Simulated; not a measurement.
K₂PtCl₄:
Space group P4/mmm (No. 123); a = b = 7.0332 Å, c = 4.1277 Å, α = β = γ = 90.00°

```json
[
 {"atom": "K", "site": "2e", "symmetry": "mmm.", "x": "0.0000", "y": "0.5000", "z": "0.5000"},
 {"atom": "Pt", "site": "1a", "symmetry": "4/mmm", "x": "0.0000", "y": "0.0000", "z": "0.0000"},
 {"atom": "Cl", "site": "4j", "symmetry": "m.2m", "x": "0.2328", "y": "0.2328", "z": "0.0000"}
]
```

Relaxed at zero pressure with r²SCAN (plane waves, PAW).

### Question
The volume is lowered by 6 % and shape and atoms relax at that volume. What pressure results, and how do the axes share the change?

### Answer
1.1 GPa; a -1.9 %, b -1.9 %, c -2.3 %; the energy rises by 6 meV/atom.

### Question
The gap sampled on the k-mesh is 2.17 eV before. And after?

### Answer
2.11 eV.

### Question
Give the new structure.

### Answer

Space group P4/mmm (No. 123); a = b = 6.8976 Å, c = 4.0340 Å, α = β = γ = 90.00°

```json
[
 {"atom": "K", "site": "2e", "symmetry": "mmm.", "x": "0.0000", "y": "0.5000", "z": "0.5000"},
 {"atom": "Pt", "site": "1a", "symmetry": "4/mmm", "x": "0.0000", "y": "0.0000", "z": "0.0000"},
 {"atom": "Cl", "site": "4j", "symmetry": "m.2m", "x": "0.2370", "y": "0.2370", "z": "0.0000"}
]
```

The phase is kept; no other phase was compared at this pressure.

The workflow started from a Materials Project entry (that database holds measured and hypothetical structures alike); the Crystallography Open Database files this formula in space group No. 123, but the cells were not matched. Its standing as an ambient phase is unchecked. The r²SCAN relaxation kept the symmetry of its start; whether a distortion lowers the energy is not shown. No spin polarisation was allowed. Scalar-relativistic: spin–orbit coupling is off unless named, which matters more the heavier the elements.

Potentials: the later of the program's two PAW sets.
